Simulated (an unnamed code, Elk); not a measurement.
## Code against code: ScZn (Pm-3m)

```yaml
crystal:
  lattice:
    - [3.35000, 0.00000, 0.00000]
    - [0.00000, 3.35000, 0.00000]
    - [0.00000, 0.00000, 3.35000]
  atoms:
    - { symbol: Sc, position: [0.00000, 0.00000, 0.00000] }
    - { symbol: Zn, position: [0.50000, 0.50000, 0.50000] }
```

Cell and positions are as listed in the database, not relaxed. Both programs use PBEsol, scalar-relativistic bands, a 8×8×8 mesh for the density and a 16×16×16 mesh for the levels. Elk 11.2.3 with local patches: APW+lo, RKmax 7.5, extra and conduction local orbitals on the fine mesh. The unnamed code: LAPW with a basis error target of 1 meV/atom.

Q: How do the interband spectra along x compare, as means of ε₂ over windows of 3 eV (independent particles; Gaussian lines of σ = 0.15 eV in the unnamed code, Lorentzian lines of half width 0.11 eV in Elk)?

A: 

```json
{"window (eV)": "3 to 6", "Elk": "9.13", "unnamed code": "9.38", "unnamed code/Elk": "1.03"}
{"window (eV)": "6 to 9", "Elk": "2.99", "unnamed code": "2.85", "unnamed code/Elk": "0.95"}
{"window (eV)": "9 to 12", "Elk": "0.54", "unnamed code": "0.47", "unnamed code/Elk": "0.87"}
{"window (eV)": "12 to 15", "Elk": "0.29", "unnamed code": "0.27", "unnamed code/Elk": "0.92"}
{"window (eV)": "15 to 18", "Elk": "0.26", "unnamed code": "0.25", "unnamed code/Elk": "0.96"}
```

Lorentzian tails move some weight between windows, most of all next to a gap or a strong peak.

Q: And the Drude plasma energy along x?

A: Elk's sum at the mesh points (smearing 0.11 eV) gives 4.22 eV, the unnamed code's at the mesh points (smearing 0.027 eV) 3.77 eV, and a sum over the unnamed code's slopes with each state quadratic over its cell 4.36 eV. Sums at mesh points hang on mesh and smearing, so their spread is mostly sampling and not basis.

Known limits: filled d bands lie too high at this level, so their transitions start too early; these sums move with the mesh, by several per cent and more for small sheets.

Wall times with 2 atoms in the input: PBEsol band structure in the unnamed code, 98 s, on one thread of Arm Neoverse V1. The hosts were shared, and the unnamed code was a development build.
